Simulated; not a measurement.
Yb:
```
Yb
1.0
    0.00000     2.59955     2.59955
    2.59955     0.00000     2.59955
    2.59955     2.59955     0.00000
Yb
1
Direct
  0.00000   0.00000   0.00000
```

Relaxed with r²SCAN in a plane-wave PAW code. Indices refer to the conventional cell of Fm-3m, a = b = c = 5.199 Å, α = β = γ = 90.00°.

Q: Simulate the powder diffraction pattern (Cu Kα, λ = 1.54184 Å; lines above 1 %) up to 2θ = 90°.

A: Simulated powder pattern, Cu Kα, λ = 1.54184 Å (kinematic, ideal powder, no thermal factors, no anomalous dispersion; the 30 strongest lines at most, above 1 %, up to 2θ = 90°):

| 2θ (°) | d (Å) | I/Imax (%) | hkl |
|---|---|---|---|
| 29.76 | 3.002 | 100 | (111) |
| 34.50 | 2.600 | 52 | (200) |
| 49.59 | 1.838 | 38 | (220) |
| 58.92 | 1.568 | 45 | (311) |
| 61.82 | 1.501 | 13 | (222) |
| 72.76 | 1.300 | 6.1 | (400) |
| 80.53 | 1.193 | 19 | (331) |
| 83.08 | 1.163 | 17 | (420) |

The r²SCAN relaxation kept the symmetry of its start. The workflow began spin-polarised and lost its moments. The volume moved by -15 % from the start of the relaxation. The 4f shell is in the valence. No Hubbard U is applied. Spin–orbit coupling is left out wherever it is not named.

Potentials: the later of the program's two PAW sets.
